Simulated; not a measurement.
CoNiN₂:
```
CELL_PARAMETERS angstrom
      1.35502     0.78232     5.70854
     -1.35502     0.78232     5.70854
      0.00000    -1.56464     5.70854
ATOMIC_POSITIONS crystal
  Co 0.50000 0.50000 0.50000
  Ni 0.00000 0.00000 0.00000
  N  0.89599 0.89599 0.89599
  N  0.10401 0.10401 0.10401
```
The run is spin-polarised; moments, atom by atom: -0.48, -0.07, -0.15, -0.15 μB (↓ is the majority spin).

Relaxed with r²SCAN. Special points in fractions of this cell's reciprocal vectors: Γ (0.000, 0.000, 0.000); T (0.500, 0.500, 0.500); H2 (0.821, 0.179, 0.500); H0 (0.500, -0.179, 0.179); L (0.500, 0.000, 0.000); S0 (0.340, -0.340, 0.000); S2 (0.660, 0.000, 0.340); F (0.500, 0.000, 0.500).

**Question.** List the band energies nearest the Fermi level at these points for the unnamed program at the r²SCAN level (PAW).

**Answer.** In eV from the Fermi level; about four levels below and three above (degenerate sets whole), none deeper than 8.9 eV; points with the same levels are listed once.

| k | below | above |
|---|---|---|
| Γ ↑ | -1.50 -1.50 -1.34 -1.31 -1.31 | 0.37 0.37 4.20 4.20 |
| T ↑ | -1.51 -1.51 -1.46 -1.46 -0.40 | 1.29 1.29 3.76 3.76 |
| H2 ↑ | -1.53 -1.00 -0.81 -0.46 | 0.06 1.16 2.89 |
| L ↑ | -0.68 -0.36 -0.13 -0.02 | 1.13 2.90 3.48 |
| S0 ↑ | -1.51 -0.96 -0.84 -0.49 | 0.13 1.13 2.93 |
| F ↑ | -1.53 -1.50 -0.68 -0.36 | 0.05 0.91 3.60 |
| Γ ↓ | -1.63 -1.63 -1.57 -1.57 | 0.01 0.01 3.77 3.77 |
| T ↓ | -2.28 -2.28 -1.60 -1.60 -1.03 | 0.97 0.97 3.32 3.32 |
| H2 ↓ | -1.47 -1.29 -0.92 -0.71 | 0.82 2.56 2.88 |
| L ↓ | -1.23 -0.99 -0.46 -0.25 | 0.98 2.66 3.08 |
| S0 ↓ | -1.51 -1.18 -1.08 -0.59 | 0.79 2.61 2.79 |
| F ↓ | -1.76 -1.67 -0.65 -0.46 | 0.61 3.29 3.63 |

Space group R-3m. The crystal is hypothetical: its elements were put on the sites of a known structure type, and neither database checked (COD, Materials Project) lists it. The cell was relaxed with r²SCAN under the symmetry of its start; its stability against distortions is not shown here. Magnetic state: ferromagnetic, the only order run, not a proven ground state. Its formation energy is positive at this level, so the cell may be metastable or incomplete. Other orbital occupations within this spin state were not tried. No Hubbard U is applied.

Potentials: the later of the program's two PAW sets.
